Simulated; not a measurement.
Data sheet: GaSb (DFT)

GaSb:
```cif
data_Ga2Sb2
_chemical_formula_sum 'Ga2 Sb2'
_space_group_name_H-M_alt 'P63/mmc'
_space_group_IT_number 194
_space_group_name_Hall '-P 6c 2c'
_cell_length_a 3.87126
_cell_length_b 3.87126
_cell_length_c 7.14761
_cell_angle_alpha 90.000
_cell_angle_beta 90.000
_cell_angle_gamma 120.000
loop_
_atom_site_label
_atom_site_type_symbol
_atom_site_symmetry_multiplicity
_atom_site_Wyckoff_symbol
_atom_site_fract_x
_atom_site_fract_y
_atom_site_fract_z
_atom_site_occupancy
Ga1 Ga 2 a 0.00000 0.00000 0.00000 1
Sb1 Sb 2 c 0.33333 0.66667 0.25000 1
```

Space group P6_3/mmc (No. 194), NiAs type; conventional cell a = b = 3.8713 Å, c = 7.1476 Å, α = β = 90.00°, γ = 120.00°.

Method: PBEsol (plane waves, PAW). Structure relaxed to zero pressure with the same functional. Other levels are named where they apply.

Cell and energy:

```yaml
volume_per_atom: 23.19 Å³
density: 6.86 g/cm³
Formation energy from the elements (no fitted shifts): 0.041 eV/atom
```

Electronic structure:

```yaml
electronic_character: metallic (no gap)
Density of states at the Fermi level: 0.55 states/eV per atom (mean over ±0.08 eV)
Gap with spin–orbit coupling: none (metallic)
```

Mechanics:

```yaml
Bulk modulus (Birch–Murnaghan fit): 62.2 GPa
Pressure derivative B′: 4.6
```

Phonons:

```yaml
highest_zone_centre_frequency: 132 cm^-1
zone_centre_stability: no imaginary mode at Γ
```

The start of the workflow was typed in or built on a structure type; neither database checked (COD, Materials Project) lists it. It is not the phase usual at ambient conditions (space group No. 216). Symmetry was held in the PBEsol relaxation. As this level gives no gap, phonon frequencies hold no LO–TO term and depend on the k-mesh and smearing (Fermi–Dirac, 0.1 eV here). The references are the lowest solids computed at this level, not always the standard phases. Spin–orbit coupling is left out wherever it is not named.

Potentials: the earlier of the program's two PAW sets. The files were generated under PBE; for other functionals the program regenerates the frozen cores, and for LDA and PBEsol the local potential too.
